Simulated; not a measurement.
An input:

Input:
```yaml
crystal:
  lattice:
    - [7.4650001562, 0.0, 0.0]
    - [-3.7325000781, 6.4648797745, 0.0]
    - [0.0, 0.0, 5.162]
  atoms:
    - { symbol: Ti, position: [0.3333333333, 0.6666666667, 0.0] }
    - { symbol: Ti, position: [0.6666666667, 0.3333333333, 0.5] }
    - { symbol: Ti, position: [0.6666666667, 0.3333333333, 0.0] }
    - { symbol: Ti, position: [0.3333333333, 0.6666666667, 0.5] }
    - { symbol: Si, position: [0.6, 0.0, 0.25] }
    - { symbol: Si, position: [0.6, 0.6, 0.75] }
    - { symbol: Si, position: [0.0, 0.6, 0.25] }
    - { symbol: Si, position: [0.4, 0.0, 0.75] }
    - { symbol: Si, position: [0.4, 0.4, 0.25] }
    - { symbol: Si, position: [0.0, 0.4, 0.75] }
    - { symbol: Ti, position: [0.23, 0.0, 0.25] }
    - { symbol: Ti, position: [0.23, 0.23, 0.75] }
    - { symbol: Ti, position: [0.0, 0.23, 0.25] }
    - { symbol: Ti, position: [0.77, 0.0, 0.75] }
    - { symbol: Ti, position: [0.77, 0.77, 0.25] }
    - { symbol: Ti, position: [0.0, 0.77, 0.75] }
kpoints:
  mp_grid: { grid: [4, 4, 5] }
basis: { xc_grid: 2 }
hamiltonian:
  xc: lda
  pseudopotentials: { kind: paw }
scf:
  occupations: { method: gaussian, width: 0.05 }
relax:
  f_tol: 0.02
  max_steps: 150
  cell: {}
output: { eigenvalues: true }
```

How many symmetry operations and irreducible k-points will the run report?

24 operations, 12 of 80 k-points.

With a cutoff of 420 eV, how many plane waves at Γ?

4877.

It took very roughly 2.8 core-minutes on shared server cores.

Space group P6_3/mcm. The workflow started from an entry of the Crystallography Open Database (COD). Whether it is the stable phase at ambient conditions was not checked. The LDA relaxation kept the symmetry of its start; its stability against distortions is not shown here. No spin polarisation was allowed.

Potentials: the later of the program's two PAW sets.

The program is a plane-wave DFT code.
